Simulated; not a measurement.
Values for one crystal, relaxed and computed with DFT-HSE06 with PAW potentials; other levels are named.

```yaml
volume_per_atom: 43.62 Å³
band_gap: 6.13 eV (smallest direct gap 6.15 eV)
Bulk modulus (Birch–Murnaghan fit): 12.9 GPa
Gap with spin–orbit coupling: 6.04 eV (at the special points and the edges found without it)
conduction_band_minimum: at Γ
valence_band_maximum: at X
Pressure derivative B′: 5.2
```

Problem. Pick the material that matches.
(A) CsCl, rock salt
(B) NaCl, rock salt
(C) Be2C, fluorite or antifluorite type
(D) NaCl, CsCl type

Solution. A, CsCl, rock salt

Space group Fm-3m (rock salt). The first step of the workflow began from a Materials Project structure, measured or hypothetical; the Crystallography Open Database files this formula in space group No. 225, but the cells were not matched. It is not the phase usual at ambient conditions (space group No. 221). The cell was relaxed with HSE06 under the symmetry of its start; its stability against distortions is not shown here. The hybrid was solved on a coarse mesh, the path and, where they were found, the r²SCAN edge points; its band edges are the extreme levels among these. Spin–orbit coupling is left out wherever it is not named.

Potentials: the earlier of the program's two PAW sets.
